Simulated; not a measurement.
W$_{3}$N:
```yaml
crystal:
  lattice:
    - [4.78307, 0.00000, 0.00000]
    - [0.00000, 4.78307, 0.00000]
    - [0.00000, 0.00000, 4.78307]
  atoms:
    - { symbol: W, position: [0.25000, 0.00000, 0.50000] }
    - { symbol: W, position: [0.75000, 0.00000, 0.50000] }
    - { symbol: W, position: [0.00000, 0.50000, 0.25000] }
    - { symbol: W, position: [0.00000, 0.50000, 0.75000] }
    - { symbol: W, position: [0.50000, 0.25000, 0.00000] }
    - { symbol: W, position: [0.50000, 0.75000, 0.00000] }
    - { symbol: N, position: [0.00000, 0.00000, 0.00000] }
    - { symbol: N, position: [0.50000, 0.50000, 0.50000] }
```

Relaxed with PBEsol. Special points in fractions of this cell's reciprocal vectors: Γ (0.000, 0.000, 0.000); X (0.000, 0.500, 0.000); M (0.500, 0.500, 0.000); R (0.500, 0.500, 0.500).

Task: List the band energies nearest the Fermi level at these points for DFT-PBEsol with spin–orbit coupling with PAW potentials.

Result: In eV from the Fermi level; about four levels below and three above (degenerate sets whole), none deeper than 8.9 eV; points with the same levels are listed once.

| k | below | above |
|---|---|---|
| Γ | -1.69 -1.69 -1.69 -1.69 | 0.22 0.22 1.09 1.09 1.09 1.09 |
| X | -0.55 -0.55 -0.55 -0.55 | 0.44 0.44 0.44 0.44 |
| M | -0.20 -0.20 -0.19 -0.19 | 0.11 0.11 0.14 0.14 |
| R | -1.27 -1.27 -1.27 -1.27 -1.27 -1.27 -1.27 -1.27 | 0.61 0.61 0.61 0.61 |

Space group Pm-3n (A15 (Cr3Si type)). The start of the workflow was typed in or built on a structure type; neither database checked (COD, Materials Project) lists it. Whether it is the stable phase at ambient conditions was not checked. The cell was relaxed with PBEsol under the symmetry of its start. At this level the phase is dynamically unstable (imaginary phonons). The workflow began spin-polarised and lost its moments. Its formation energy is positive at this level, so the cell may be metastable or incomplete.

Potentials: the earlier of the program's two PAW sets. The files were generated under PBE; for other functionals the program regenerates the frozen cores, and for LDA and PBEsol the local potential too.
